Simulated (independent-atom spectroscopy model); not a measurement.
Line intensities are computed for a thin foil, without absorption or detector efficiency. Only a fixed set of main lines is modelled (Kα, Kβ; from Sc Lℓ, Lη, Lα, Lβ1-4,6,15, Lγ1-3; from Gd Mα and Mβ, which are rough), and Siegbahn partners within 80 eV are merged at their weighted mean. Lines under 0.5 % are left out. Conditions: 120 keV beam, spectrum up to 40 keV.

Question: Which composition gives this spectrum?

```tsv
energy (keV)	relative intensity
0.811	6.2
0.831	1.5
0.929	100.0
0.949	25.7
1.022	5.0
3.045	2.9
3.272	0.95
3.443	78.2
3.663	33.0
3.734	13.7
3.792	0.59
3.905	9.3
4.132	4.0
4.376	2.7
8.041	86.6
8.905	11.6
25.044	6.3
25.271	11.7
28.471	3.3
29.112	0.62
```

In this model the signal per atom, relative to the largest, is 1.00 for the peak at 0.929, 0.938 for the peak at 3.443.

A. Cu₁₂Sn₅
B. Cu₃Sn
C. Cu₆Sn₅
D. Cu₁₀Sn₃

Answer: C. Assignments: 0.811 Cu Lℓ, 0.831 Cu Lη, 0.929 Cu Lα1,2, 0.949 Cu Lβ1, 1.022 Cu Lβ3,4, 3.045 Sn Lℓ, 3.272 Sn Lη, 3.443 Sn Lα1,2, 3.663 Sn Lβ1, 3.734 Sn Lβ3,4, 3.792 Sn Lβ6, 3.905 Sn Lβ2,15, 4.132 Sn Lγ1, 4.376 Sn Lγ2,3, 8.041 Cu Kα1,2, 8.905 Cu Kβ1,3, 25.044 Sn Kα2, 25.271 Sn Kα1, 28.471 Sn Kβ1,3, 29.112 Sn Kβ2. Intensity over signal per atom gives Cu 100.0/1.00 ≈ 100, Sn 78.2/0.938 ≈ 83, in the ratio 6 : 5.
